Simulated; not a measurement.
Which arrangement of a defect in zincblende ZnS is lowest?

Calculated with an electronic-structure code (density functional theory, PAW, plane waves); no spin–orbit coupling unless a column names it. Supercell Zn31YS31, charge −1, a = 10.713 Å, b = 10.713 Å, c = 10.713 Å, α = 90.00°, β = 90.00°, γ = 90.00°, the single k point (¼, ¼, ¼) without its symmetry partners. All starts hold the same atoms, so total energies compare directly. Each was relaxed with PBEsol in a fixed cell; other functionals are single points on PBEsol atoms.

Starts (places in fractions of the cell):
- start 1: Y started on a Zn site and a S vacancy, 2.32 Å apart on the ideal sites at (0.500, 0.500, 0.500; 0.625, 0.625, 0.625)
- start 2: Y started on a Zn site and a S vacancy, 6.96 Å apart on the ideal sites at (0.500, 0.500, 0.500; 0.125, 0.125, 0.125)
- start 3: Y started on a Zn site and a S vacancy, 5.84 Å apart on the ideal sites at (0.500, 0.500, 0.500; 0.125, 0.125, 0.625)
- start 4: Y started on a Zn site and a S vacancy, 4.44 Å apart on the ideal sites at (0.500, 0.500, 0.500; 0.125, 0.625, 0.625)

Question: Which start is likely to end lowest, and by about how much?

Answer: PBEsol: start 1, by 0.30 eV over the next; HSE06: start 1, by 0.29 eV over the next.

| start | PBEsol energy above the lowest (eV) | HSE06 energy above the lowest (eV) | moment (μB; PBEsol, HSE06) | nearest atoms at the end (Å) |
| --- | --- | --- | --- | --- |
| start 1 | 0.00 | 0.00 | 0 (no spin) | S 2.60, S 2.66, S 2.66, Zn 2.94 |
| start 2 | 0.61 | 0.74 | 0 (no spin) | S 2.55, S 2.56, S 2.56, S 2.60 |
| start 3 | 0.33 | 0.42 | 0 (no spin) | S 2.56, S 2.57, S 2.57, S 2.60 |
| start 4 | 0.30 | 0.29 | 0 (no spin) | S 2.55, S 2.55, S 2.59, S 2.66 |

The functionals agree on the lowest. By HSE06 the Boltzmann weight of the second against the lowest is about 0.04 at 1000 K, before site counts and vibrations. By HSE06, against the pair started farthest apart (start 2), the nearest (start 1) lies 0.74 eV lower; the far pair isn't yet free of its partner and images. Two or more spare electrons ran without spin, so states with unpaired spins weren't tried; where they sit decides much of these differences.

Nearest atoms count from the first placed atom, else from the first vacant site. Each end is a point of small forces, not tested as a minimum, and a lower structure may exist that no start reached.

Wall-clock times with 63 atoms in the input: PBEsol relaxation (4 runs), 14 to 43 s each; HSE06 single point (4 runs), 39 to 48 s each. They ran on one NVIDIA H100 GPU, with 4 threads of AMD EPYC 7R13. Launch command: `dft run in.yaml --threads 4 --pin off --max-ram 42750MiB --runs-dir r --events-out ev --progress --plain --backend cuda --devices 0, --max-vram 37GiB`. Each time covers all that its run computed. The hosts were shared, so the times are rough. The program was a development build.
